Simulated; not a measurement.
Input:

BAs:
```yaml
crystal:
  lattice:
    - [3.42900, 0.00000, 0.00000]
    - [-1.71450, 2.96960, 0.00000]
    - [0.00000, 0.00000, 7.40259]
  atoms:
    - { symbol: B, position: [0.50000, 0.00000, 0.50000] }
    - { symbol: B, position: [0.00000, 0.50000, 0.16667] }
    - { symbol: B, position: [0.50000, 0.50000, 0.83333] }
    - { symbol: As, position: [0.50000, 0.00000, 0.00000] }
    - { symbol: As, position: [0.00000, 0.50000, 0.66667] }
    - { symbol: As, position: [0.50000, 0.50000, 0.33333] }
```

This is the PBEsol-relaxed structure. Cartesian axes are those of the cell as given.

Q: All from the unnamed program at the PBEsol level (PAW), unless another level is named. Estimate the Hill bulk and shear moduli.

A: 147 and 150 GPa.

Q: And the elastic constants (relaxed ions, GPa)?

A: C11 = 335, C12 = 39.8, C13 = 65.6, C33 = 313, C44 = 169.

Q: And the piezoelectric stress constants (proper, relaxed ions, C/m²)?

A: e14 = -0.44, e25 = 0.44.

Space group P6_222. The start of the workflow was typed in or built on a structure type; neither database checked (COD, Materials Project) lists it. It is not the phase usual at ambient conditions (space group No. 216). The PBEsol relaxation kept the symmetry of its start; of distortions, only those at the zone centre were tested. Its formation energy is positive at this level, so the cell may be metastable or incomplete.

Potentials: the earlier of the program's two PAW sets. The files were generated under PBE; for other functionals the program regenerates the frozen cores, and for LDA and PBEsol the local potential too.
